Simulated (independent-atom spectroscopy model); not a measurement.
## HoB₄Rh: electron backscattering and penetration

Material: HoB₄Rh, density 8.526 g/cm³ (from a DFT-relaxed cell). Simulated by single-scattering Monte Carlo in a thick homogeneous target (6000 tracks per energy, so values carry statistical noise): Dirac partial-wave elastic cross sections of free atoms and continuous slowing down by the Joy-Luo formula, without straggling or secondary electrons. Tracks are followed down to 3 % of the beam energy or 100 eV, whichever is larger.

Beam tilt 0° from the normal.

```csv
beam (keV),backscatter coefficient,mean exit energy / beam energy,depth holding 99 % of tracks (nm),median deposition depth (nm),radius holding 90 % of exits (nm)
15,0.37,0.73,710,210,360
30,0.39,0.73,2100,630,1200
50,0.39,0.74,4900,1500,2700
```

Run: 3.0 s of CPU time on 1 thread of Intel(R) Xeon(R) Processor @ 2.60GHz (shared host), peak memory 0.87 GiB.
